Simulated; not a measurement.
The relaxed structure here is a generated cell of Al2Au: the first start was made by placing the elements on the sites of a structure type, and the end was not matched to a known phase here, so it may be hypothetical.

One starting cell of Al₂Au (a generated trial cell of Al2Au in the AFLOW prototype A2B_cF24_227_d_a (C15, as in MgCu2)) was relaxed twice with the program (plane waves, PAW, scalar-relativistic): with PBEsol at 420 eV and with PBE at 420 eV. The PBEsol result:

```
Al2Au
1.0
    0.00000     3.70181     3.70181
    3.70181     0.00000     3.70181
    3.70181     3.70181     0.00000
Al Au
4 2
Direct
  0.12500   0.12500   0.12500
  0.62500   0.12500   0.12500
  0.12500   0.62500   0.12500
  0.12500   0.12500   0.62500
  0.75000   0.75000   0.75000
  0.50000   0.50000   0.50000
```

| quantity | PBEsol | PBE |
|---|---|---|
| space group | Fd-3m | Fd-3m |
| volume (Å³/atom) | 16.91 | ? |
| a (Å) | 7.404 | ? |
| gap (eV, no spin-orbit coupling) | 0.00 | ? |

Question: Fill in the PBE column.

Answer: 
- volume (Å³/atom), PBE: 17.59
- a (Å), PBE: 7.502
- gap (eV, no spin-orbit coupling), PBE: 0.00

Both levels end in the same structure; PBE's volume is 4.0 % larger. Neither column is exact.

No spin polarisation in the result.

The run could not lose the symmetry of its start: the end is stationary, and may be a saddle point rather than a minimum.

All atoms sit on sites fixed by symmetry, so only the cell could relax.

The program is a first-principles code.
